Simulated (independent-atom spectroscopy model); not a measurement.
Calculated for a thin film: kinematic factor at the mean atomic weight, Rutherford cross section in the laboratory frame with L'Ecuyer screening, area = atoms × cross section. Energy loss, isotope splitting and nuclear resonances are left out, resolution is ideal, and atoms about as light as the ion give no peak. Conditions: 1 MeV ⁴He ions, scattering angle 150°.

Question: Which composition gives this spectrum?

| energy (keV) | relative intensity |
| --- | --- |
| 585 | 13.1 |
| 776 | 100.0 |

In this model the signal per atom, relative to the largest, is 0.263 for the peak at 585, 1.00 for the peak at 776.

A. CoSi
B. CoSi₂
C. Co₂Si
D. Co₃Si

Answer: C. Assignments: 585 Si, 776 Co. Intensity over signal per atom gives Si 13.1/0.263 ≈ 50, Co 100.0/1.00 ≈ 100, in the ratio 1 : 2.
